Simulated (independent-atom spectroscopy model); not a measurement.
Simulated ion backscattering from a thin film (Rutherford cross sections with L'Ecuyer screening, mean atomic weights, no energy loss or resonances); ideal resolution, and atoms about as light as the ion give no peak. Conditions: 2 MeV ⁴He ions, scattering angle 120°.

Question: Which composition gives this spectrum?

```
energy (keV)  relative intensity
         619                 1.5
        1861                82.4
        1875               100.0
```

In this model the signal per atom, relative to the largest, is 0.00381 for the peak at 619, 0.824 for the peak at 1861, 1.00 for the peak at 1875.

A. Er₂ReB₅
B. Er₂ReB₃
C. Er₃ReB₇
D. ErReB₄

Answer: D. Assignments: 619 B, 1861 Er, 1875 Re. Intensity over signal per atom gives B 1.5/0.00381 ≈ 400, Er 82.4/0.824 ≈ 100, Re 100.0/1.00 ≈ 100, in the ratio 4 : 1 : 1.
